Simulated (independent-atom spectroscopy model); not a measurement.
Model calculation of the angle-resolved photoelectron peak ratio of a uniform film on a substrate, with effective attenuation lengths from TPP-2M inelastic mean free paths (nominal band gaps) corrected for elastic scattering by the single-scattering albedo, Dirac-Hartree-Slater cross sections, magic-angle geometry in the dipole approximation. Angles are from the surface normal. Film PbS (7.6 g/cm³) on SiO₂ (2.2 g/cm³), photon energy 1253.6 eV, peaks Pb 4f7/2 (film) and O 1s (substrate).

Attenuation lengths: 1.87 nm for the film peak in the film, 1.34 nm for the substrate peak in the film and 2.05 nm in the substrate.

**Question.** The model is R = R∞·[1 − exp(−d/(L_f cos θ))]/exp(−d/(L_s cos θ)), with L_f and L_s the lengths of the film and substrate peaks in the film, and R∞ = 1.769 the ratio of the two bulk signals. How thick is the film?

```tsv
emission angle (°)	film/substrate ratio
0	1.22
10	1.25
20	1.33
30	1.50
40	1.81
45	2.06
50	2.41
55	2.93
```

**Answer.** d = 0.85 nm. At normal emission 1 − exp(−d/L_f) = 0.366 and exp(−d/L_s) = 0.530, which gives R ≈ 1.22.
